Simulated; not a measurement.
Ti2CF2:
```xyz
5
Lattice="3.0550 0.0000 0.0000 -1.5275 2.6457 0.0000 0.0000 0.0000 36.0000" Properties=species:S:1:pos:R:3 pbc="T T F"
F      0.0000     1.7638    15.6111
Ti     1.5275     0.8819    16.8633
C      0.0000     0.0000    18.0000
Ti     0.0000     1.7638    19.1367
F      1.5275     0.8819    20.3889
```
Free-standing layer in the xy plane with vacuum along z and no interaction between images.

Relaxed with PBE.

### Question
All from DFT-PBE with PAW potentials, unless another level is named. Give the electronic character.

### Answer
metallic.

### Question
And the work function?

### Answer
4.80 eV.

Space group P-3m1 (M2XT2 MXene (fcc sites)-type). The layer was typed in or built on a layer type; whether it exists free-standing was not checked. Symmetry was held in the PBE relaxation; its stability against distortions is not shown here. The run is not spin-polarised. Without spin polarisation and U, an open-shell compound can come out a false metal.

Potentials: the later of the program's two PAW sets.
